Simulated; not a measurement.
With LDA (plane waves, PAW), AlBW in the orthorhombic phase (Cmcm; Al on 4c, B on 4c, W on 4c) relaxes to a = 3.172 Å, b = 13.813 Å, c = 3.082 Å. Its formation energy from the elements is -0.35 eV/atom, with no fitted shifts.

Electronic character: metallic (no gap).

An equation-of-state fit gives a bulk modulus of 245 GPa. The highest mode at Γ lies at 755 cm⁻¹.

The workflow started from a Materials Project entry (that database holds measured and hypothetical structures alike); the Crystallography Open Database files this formula in space group No. 63, but the cells were not matched. Whether it is the stable phase at ambient conditions was not checked. The LDA relaxation kept the symmetry of its start; whether a distortion lowers the energy is not shown. The run is not spin-polarised. As this level gives no gap, phonon frequencies hold no LO–TO term and depend on the k-mesh and smearing (Fermi–Dirac, 0.1 eV here). The references are the lowest solids computed at this level, not always the standard phases. Scalar-relativistic: spin–orbit coupling is off unless named, which matters more the heavier the elements.

Potentials: the later of the program's two PAW sets.
